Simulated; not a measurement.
A starting guess for C:

```xyz
4
Lattice="-2.1600 2.1600 1.2400 2.1600 -2.1600 1.2400 2.1600 2.1600 -1.2400" Properties=species:S:1:pos:R:3 pbc="T T T"
C      0.7776     0.7776     0.0000
C      1.3824    -1.3824     1.2400
C     -1.3824     1.3824     1.2400
C      1.3824     1.3824     1.2400
```

### Question
What pressure and largest force component does plane-wave PAW r²SCAN find here?

### Answer
12.9 GPa and 0.15 eV/Å.

### Question
Cell and atoms are relaxed under the start's symmetry. What changes?

### Answer
The volume grows by 3.0 % and the energy changes by -7 meV/atom; space group I4/mmm. Structure at the end of this first relaxation, on an 11×11×11 k-mesh:
```xyz
4
Lattice="-2.1824 2.1824 1.2508 2.1824 -2.1824 1.2508 2.1824 2.1824 -1.2508" Properties=species:S:1:pos:R:3 pbc="T T T"
C      0.7870     0.7870     0.0000
C      1.3954    -1.3954     1.2508
C     -1.3954     1.3954     1.2508
C      1.3954     1.3954     1.2508
```

The start of the workflow was typed in or built on a structure type; the Crystallography Open Database copy checked does not list it. It is not the phase usual at ambient conditions (space group No. 194, 227). The r²SCAN relaxation kept the symmetry of its start; whether a distortion lowers the energy is not shown.

Potentials: the earlier of the program's two PAW sets. The files were generated under PBE; for other functionals the program regenerates the frozen cores, and for LDA and PBEsol the local potential too.
